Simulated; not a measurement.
AlB$_{2}$Ru$_{2}$:
```
CELL_PARAMETERS angstrom
      1.46650    -6.37185     0.00000
      1.46650     6.37185     0.00000
      0.00000     0.00000     2.81293
ATOMIC_POSITIONS crystal
  Al 0.00000 0.00000 0.00000
  Ru 0.35801 0.64199 0.50000
  Ru 0.64199 0.35801 0.50000
  B  0.20972 0.79028 0.00000
  B  0.79028 0.20972 0.00000
```

Relaxed with r²SCAN.

Question: Map the electron localisation function on the plane through (0.000, 0.000, 0.000) spanned by u = [0, 0, 1] and v = [1, -1, 0] in lattice vectors, from r²SCAN (plane waves, PAW).

Answer: x is the fraction of u, y of v (the angle between them is 90°; rows are the nearest grid lines); atoms in the plane: Al at (0.00, 0.00), Ru at (0.50, 0.36), Ru at (0.50, 0.64), B at (0.00, 0.21), B at (0.00, 0.79).
```
|84002567776520048|
|11357888788875311|
|55667776667776655|
|77766554445566777|
|34799875557899743|
|00257754345775200|
|55777542224577755|
|55333567876533355|
|33247897679874233|
|65335788888753356|
|76543456665434567|
|77665443334456677|
|77665443334456677|
|76543456665434567|
|65335788888753356|
|33247897679874233|
|55333567876533355|
|55777542224577755|
|00257754345775200|
|34799875557899743|
|77766554445566777|
|55667776667776655|
|11357888788875311|
|84002567776520048|
```
Scale: ten equal steps from 0.005 (start of '0') to 0.659 (end of '9'), in the order '0123456789'; x runs from 0.000 to 1.00, y from 0.000 (bottom) to 1.00 (top).

The density is the valence pseudo-density with augmentation charge, so density and ELF within about 1 Å of a nucleus are not all-electron values.

Space group Cmmm. The start of the workflow was typed in or built on a structure type; neither database checked (COD, Materials Project) lists it. Whether it is the stable phase at ambient conditions was not checked. The cell was relaxed with r²SCAN under the symmetry of its start; whether a distortion lowers the energy is not shown. No spin polarisation was allowed. The volume moved by 17 % from the start of the relaxation.

Potentials: the earlier of the program's two PAW sets. The files were generated under PBE; for other functionals the program regenerates the frozen cores, and for LDA and PBEsol the local potential too.
